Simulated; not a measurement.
The start is a relaxed ScF3 cell with one F and one Sc atom exchanged in a cell of 4 atoms. The cell and all atomic positions are relaxed at zero pressure with PBEsol (plane waves to 420 eV, PAW, scalar-relativistic). The first steps use a coarse 6×6×6 k-mesh.

Initial structure:
```
CELL_PARAMETERS angstrom
      4.02048     0.00000     0.00000
      0.00000     4.02048     0.00000
      0.00000     0.00000     4.02048
ATOMIC_POSITIONS crystal
  F  0.00000 0.00000 0.00000
  Sc 0.00000 0.00000 0.50000
  F  0.50000 0.00000 0.00000
  F  0.00000 0.50000 0.00000
```

Task: By how much does the energy per atom fall from start to end?

Result: 0.65 eV/atom.

Task: Does it find its way back to the structure it was made from?

Result: It does not go back: it is caught in P4/mmm (No. 123), 1.653 eV/atom above the parent.

Task: How do the shortest distances between atoms change?

Result: The closest pairs of elements (up to four, under 3.6 Å), start → end: F–Sc 2.01 → 1.80 Å; F–F 2.01 → 2.29 Å.

Task: Is the relaxed structure metallic? Give its gap.

Result: 1.83 eV, indirect (valence top at Z, conduction bottom at Γ) (no spin-orbit coupling).

Final values are on a 7×7×9 k-mesh of the relaxed cell. No spin polarisation in the result.

The run could not lose the symmetry of its start.

All atoms sit on sites fixed by symmetry, so only the cell could relax.

The runs began from a structure in Materials Project; this end point is another cell, not compared with measured phases.
